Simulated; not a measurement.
W2Cl2N:
```yaml
crystal:
  lattice:
    - [2.92036, 0.00000, 0.00000]
    - [-1.46018, 2.52910, 0.00000]
    - [0.00000, 0.00000, 39.00000]
  atoms:
    - { symbol: Cl, position: [0.33333, 0.66667, 0.41539] }
    - { symbol: W, position: [0.66667, 0.33333, 0.46297] }
    - { symbol: N, position: [0.00000, 0.00000, 0.50000] }
    - { symbol: W, position: [0.33333, 0.66667, 0.53703] }
    - { symbol: Cl, position: [0.66667, 0.33333, 0.58461] }
```
The layer is periodic in x and y and isolated along z.

Relaxed with r²SCAN+D4.

Task: Tabulate the total density of states from the unnamed program at the r²SCAN+D4 level (PAW).

Result: States/eV per cell of 5 atoms, means over 0.25 eV bins, energy of the bin centre from the Fermi level.

```
E (eV)  total
------  -----
-7.90    3.72
-7.65    5.39
-7.40    4.52
-7.15    2.05
-6.90    5.60
-6.65    2.84
-6.40    3.30
-6.15    4.79
-5.90    5.20
-5.65    3.41
-5.40    3.07
-5.15    3.38
-4.90    2.21
-4.65    2.11
-4.40    1.62
-4.15    1.70
-3.90    2.41
-3.65    2.75
-3.40    1.82
-3.15    1.27
-2.90    0.97
-2.65    0.85
-2.40    2.20
-2.15    2.57
-1.90    1.70
-1.65    1.50
-1.40    1.43
-1.15    1.71
-0.90    2.49
-0.65    2.57
-0.40    2.54
-0.15    2.21
0.10     1.83
0.35     1.67
0.60     1.58
0.85     1.60
1.10     2.77
1.35     5.27
1.60     4.03
1.85     2.16
2.10     3.88
2.35     2.30
2.60     4.69
2.85     5.43
3.10     2.94
3.35     1.11
3.60     2.16
3.85     2.78
```

Space group P-3m1 (M2XT2 MXene (fcc sites)-type). The layer was typed in or built on a layer type; whether it exists free-standing was not checked. The cell was relaxed with r²SCAN+D4 under the symmetry of its start; its stability against distortions is not shown here. The workflow began spin-polarised and lost its moments. Scalar-relativistic: spin–orbit coupling is off unless named, which matters more the heavier the elements.

Potentials: the later of the program's two PAW sets.
